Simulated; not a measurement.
A run. Input:

Input:
```yaml
crystal:
  lattice:
    - [-2.51, 2.51, 2.51]
    - [2.51, -2.51, 2.51]
    - [2.51, 2.51, -2.51]
  atoms:
    - { symbol: Ba, position: [0.0, 0.0, 0.0] }
kpoints:
  mp_grid: { grid: [12, 12, 12] }
basis: { xc_grid: 2 }
hamiltonian:
  xc: pbe
  pseudopotentials: { kind: paw }
scf:
  occupations: { method: gaussian, width: 0.1 }
relax:
  f_tol: 0.002
  max_steps: 60
  cell: { stress_tol: 0.004 }
output: { eigenvalues: true }
```

Output (shortened):

```
Pseudopotential: Ba, paw, valence charge 10
Functional definition: PBE
Crystal: 1 atoms, lattice volume = 63.253 Å³
Basis set: ecut = 420 eV, 1253 PW (Γ), exchange–correlation on 60×60×60 points (8 copies of the dense FFT grid, shifted against one another)
Bands: 9, of which v1, the nominal top of the filled ones, is band 5 counted from 1 (4 counted from 0)
Symmetry: 48 space group operations
Space group: Im-3m (ITA 229), of the structure as read, at distance tolerance 4.0e-5 Å
k-points: 72 of 1728
SCF iter   1: F=—  HF=-5949.543136 eV  |F-HF|=—  |Δ(HF+E_count)|=         —  Δρ=9.90e-4  dr2=9.45e-4  ethr=1.77e-3  ⟨swp⟩=7.6  Hψ=6382  notcnv=0
preconditioner: auto → Kerker (q_TF=auto, 2.006 Å⁻¹)
SCF iter   2: F=—  HF=-5949.543110 eV  |F-HF|=—  |Δ(HF+E_count)|=   2.63e-5  Δρ=6.99e-4  dr2=4.97e-4  ethr=9.45e-6  ⟨swp⟩=2.4  Hψ=1461  notcnv=0
SCF iter   3: F=—  HF=-5949.543109 eV  |F-HF|=—  |Δ(HF+E_count)|=   1.54e-6  Δρ=1.19e-4  dr2=1.15e-5  ethr=4.97e-6  ⟨swp⟩=2.9  Hψ=1002  notcnv=0
SCF iter   4: F=—  HF=-5949.543111 eV  |F-HF|=—  |Δ(HF+E_count)|=   2.51e-6  Δρ=5.46e-5  dr2=1.06e-6  ethr=1.15e-7  ⟨swp⟩=2.1  Hψ=1016  notcnv=0
iter 5 did not close the SCF: its close was put off for the readings that it lacked (scf_convergence_deferred on its scf_iter line)
SCF iter   5: F=-5949.543112 eV  HF=-5949.543112 eV  |F-HF|=1.36e-8  |Δ(HF+E_count)|=   1.09e-6  Δρ=7.49e-6  dr2=4.11e-8  ethr=1.06e-8  ⟨swp⟩=2.0  Hψ=941  notcnv=0
SCF iter   6: F=-5949.543112 eV  HF=-5949.543112 eV  |F-HF|=1.55e-9  |Δ(HF+E_count)|=   1.86e-8  Δρ=1.45e-6  dr2=1.48e-9  ethr=4.11e-10  ⟨swp⟩=3.2  Hψ=2607  notcnv=0
SCF 1 converged in 6 iterations: F = -5949.543112 eV  dr2 = 1.48e-9
relax step   1: F+E_penalty+E_count = -5949.54311214 eV  Δ(F+E_penalty+E_count) = +0.000e0 eV  max|allowed force component| = 0.000e0 eV/Å  Δτ_max = 0.0000 Å  P = +0.002 GPa  Ω = 63.253 Å³  (6 SCF iters, dr2 threshold 1.00e-7 eV, accepted)
Crystal: 1 atoms, lattice volume = 63.253 Å³
iter 1 solved again at ethr=1.28e-8 eV; its pass at ethr=3.10e-3 eV (dr2=1.28e-6 eV) is discarded
SCF iter   1: F=—  HF=-5949.543112 eV  |F-HF|=—  |Δ(HF+E_count)|=         —  Δρ=1.41e-6  dr2=1.43e-9  ethr=1.28e-8  ⟨swp⟩=3.3  Hψ=8618  notcnv=0
preconditioner: auto → Kerker (q_TF=auto, 2.006 Å⁻¹)
SCF iter   2: F=—  HF=-5949.543112 eV  |F-HF|=—  |Δ(HF+E_count)|=   3.41e-7  Δρ=1.00e-6  dr2=7.77e-10  ethr=1.43e-11  ⟨swp⟩=2.2  Hψ=1024  notcnv=0
SCF iter   3: F=—  HF=-5949.543112 eV  |F-HF|=—  |Δ(HF+E_count)|=  8.59e-10  Δρ=2.82e-7  dr2=3.45e-11  ethr=7.77e-12  ⟨swp⟩=2.2  Hψ=953  notcnv=0
SCF iter   4: F=—  HF=-5949.543112 eV  |F-HF|=—  |Δ(HF+E_count)|=  9.09e-13  Δρ=1.90e-7  dr2=1.46e-11  ethr=3.45e-13 (applied; sched 1.00e-12)  ⟨swp⟩=1.1  Hψ=666  notcnv=0
SCF iter   5: F=—  HF=-5949.543112 eV  |F-HF|=—  |Δ(HF+E_count)|=  1.27e-11  Δρ=5.24e-8  dr2=1.93e-12  ethr=1.46e-13 (applied; sched 1.00e-12)  ⟨swp⟩=2.0  Hψ=1014  notcnv=0
SCF iter   6: F=—  HF=-5949.543112 eV  |F-HF|=—  |Δ(HF+E_count)|=  2.73e-12  Δρ=2.44e-8  dr2=3.87e-13  ethr=1.93e-14 (applied; sched 1.00e-12)  ⟨swp⟩=2.0  Hψ=995  notcnv=0
SCF iter   7: F=-5949.543112 eV  HF=-5949.543112 eV  |F-HF|=2.73e-12  |Δ(HF+E_count)|=  1.82e-12  Δρ=3.19e-9  dr2=7.59e-15  ethr=1.00e-12  ⟨swp⟩=4.6  Hψ=2116  notcnv=0
SCF 2 converged in 7 iterations: F = -5949.543112 eV  dr2 = 7.59e-15
relax step   2: F+E_penalty+E_count = -5949.54311214 eV  Δ(F+E_penalty+E_count) = -2.838e-10 eV  max|allowed force component| = 0.000e0 eV/Å  Δτ_max = 0.0000 Å  P = +0.002 GPa  Ω = 63.253 Å³  stress off target by 1.85e-3 GPa  SCF on the basis re-selected at …
basis re-selected at this cell: Δ(F+E_penalty+E_count) = -2.838e-10 eV, ΔP =  0.000 GPa vs the last step
SCF converged after 7 iterations
Stability not checked: this state was not tested for a lower state beside it, because too few of the mixer's solves of this state at the end of the SCF gave a …
Free energy (F): -5949.543112 eV
Harris-Foulkes:  -5949.543112 eV  (|F-HF|=2.73e-12)
Internal energy: -5949.536674 eV  (E = F + TS)
E sigma→0 (E₀):  -5949.539893 eV
Entropy (-TS):   -0.006438 eV (-6.438 meV/atom)
Fermi energy:    5.799215 eV
--- Per-component energies (eV) ---
  E_band       = -85.261275
  E_kinetic    = 166.352580
  E_local      = -378.046162  (includes V_loc(G=0)·N_el)
  E_nonlocal   = 57.089686
  E_hartree    = 119.325370
  E_xc         = -166.485467
  E_vxc        = -133.542702  (∫ρ·V_xc dr)
  E_paw        = -5225.823760  (= ΣΔE_a)
  E_vpaw       = -35.765417  (= ΣTr[D̂ρ^β])
  E_aug_tail   = -0.000002  (compensation charges beyond the density's cutoff)
  E_ewald      = -521.948919
  E_smearing   = -0.006438  (= −TS)
  E_closure    =  0.000000  (closes the sum)
  Σ components = -5949.543112   (vs F -5949.543112, Δ=0.00e0)
  [band-id]    e_kinetic+e_local+e_nonlocal+2·e_hartree+e_vxc+e_vpaw+e_augmentation_tail = -85.261277   (vs E_band -85.261275, Δ=-1.61e-6)
--- Forces (eV/Å), atoms counted from 1 ---
  atom   1  Ba     0.00000000     0.00000000     0.00000000
  max |Σ_I F_I| component: 0.0 eV/Å
--- Stress (GPa, compression-positive) ---
        0.001854       0.000000       0.000000
        0.000000       0.001854       0.000000
        0.000000       0.000000       0.001854
  P = ⅓ Tr σ = 0.0019 GPa (0.019 kbar)
--- Band table (eV; the first three rows and the last of 72) ---
  k-point 0: bands = ["-23.0704", "-8.0241", "-8.0241", "-8.0241", "3.0654", "7.6374", "7.6374", "7.6374", "9.0323"]
  k-point 1: bands = ["-23.0676", "-8.0567", "-8.0341", "-8.0242", "3.1946", "7.5247", "7.5706", "7.7619", "8.8271"]
  k-point 2: bands = ["-23.0598", "-8.1442", "-8.0614", "-8.0248", "3.5572", "7.2602", "7.3006", "8.1282", "8.6625"]
  k-point 71: bands = ["-22.9962", "-8.3394", "-8.3394", "-8.3394", "5.2713", "5.2713", "9.8146", "9.8146", "9.8146"]
--- Relaxed structure (1 steps of the walk, 1 accepted, 1 SCFs on fresh bases) ---
  F+E_penalty+E_count = -5949.54311214 eV   max|allowed force component| = 0.000e0 eV/Å   (the final SCF, on the basis selected at the relaxed cell)
  cell:  # Å, volume = 63.2530 Å³
    - [-2.51, 2.51, 2.51]
    - [2.51, -2.51, 2.51]
    - [2.51, 2.51, -2.51]
  atoms:
    - { symbol: Ba, position: [0.0, 0.0, 0.0] }
```

Cost: roughly 6 core-seconds on shared cores.

The cell was relaxed with PBE under the symmetry of its start. Spin–orbit coupling is left out wherever it is not named.

Potentials: the later of the program's two PAW sets.

The program is a plane-wave DFT code.
